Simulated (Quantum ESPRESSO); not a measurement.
Field gradients of K2TeCl6 from PBE PAW (JTH datasets; density from pw.x of a modified build of Quantum ESPRESSO, gradients reconstructed from it by a script). The input of pw.x:

```
&CONTROL
  calculation = 'scf'
  prefix = 'x'
  pseudo_dir = './pseudo'
  outdir = './out'
  tprnfor = .true.
/
&SYSTEM
  ibrav = 0
  nat = 9
  ntyp = 3
  ecutwfc = 50
  ecutrho = 200
  occupations = 'fixed'
  nbnd = 37
/
&ELECTRONS
  conv_thr = 1e-11
/
ATOMIC_SPECIES
K 39.098 K.GGA_PBE-JTH.UPF
Te 127.600 Te.GGA_PBE-JTH.UPF
Cl 35.450 Cl.GGA_PBE-JTH.UPF
CELL_PARAMETERS angstrom
    0.000000000000     5.022646200000     5.174847600000
    5.022646200000     0.000000000000     5.174847600000
    5.022646200000     5.022646200000     0.000000000000
ATOMIC_POSITIONS crystal
K      0.750000000000     0.750000000000     0.750000000000
K      0.250000000000     0.250000000000     0.250000000000
Te    -0.000000000000     0.000000000000     0.000000000000
Cl     0.247663568900     0.247663568900     0.752336431100
Cl     0.752336431100     0.752336431100     0.247663568900
Cl     0.745951583600     0.254048416400     0.254048416400
Cl     0.254048416400     0.745951583600     0.745951583600
Cl     0.254048416400     0.745951583600     0.254048416400
Cl     0.745951583600     0.254048416400     0.745951583600
K_POINTS automatic
4 4 4 0 0 0
```
The cell was made here from a computed Materials Project entry: strained by +2 % along the cube axis and by -1 % across it, atoms relaxed (PBE without dispersion, pw.x of Quantum ESPRESSO, symmetry kept). The parent is K2TeCl6 in Fm-3m; whether this form has been observed was not checked. Stability against distortions was not tested.

Vzz is the sum of three terms, each taken along its main axis: the smooth valence density, the ions (nucleus and frozen core) with the augmentation charges of all other spheres, and the all-electron minus smooth density in the atom's own sphere. The split hangs on the datasets.  Cores are frozen. Against all-electron runs on small test molecules, this scheme's |Vzz| missed by −3 to −9 % on Cl. Te had no test against all-electron runs. Spin–orbit coupling is left out, a limit on Te.

| site | smooth valence density | ions and other spheres | own sphere | Vzz (a.u.) |
|---|---|---|---|---|
| Te (atom 3) | 0.004 | -0.003 | [?] | [?] |
| Cl1 (atoms 4, 5) | 0.027 | 0.103 | [?] | [?] |
| Cl2 (atoms 6, 7, 8, 9) | 0.025 | 0.106 | [?] | [?] |

Question: Fill in the missing entries.

Answer: 
- Te (atom 3), own sphere: 0.141
- Te (atom 3), Vzz (a.u.): 0.142
- Cl1 (atoms 4, 5), own sphere: 1.468
- Cl1 (atoms 4, 5), Vzz (a.u.): 1.597
- Cl2 (atoms 6, 7, 8, 9), own sphere: 1.491
- Cl2 (atoms 6, 7, 8, 9), Vzz (a.u.): 1.623
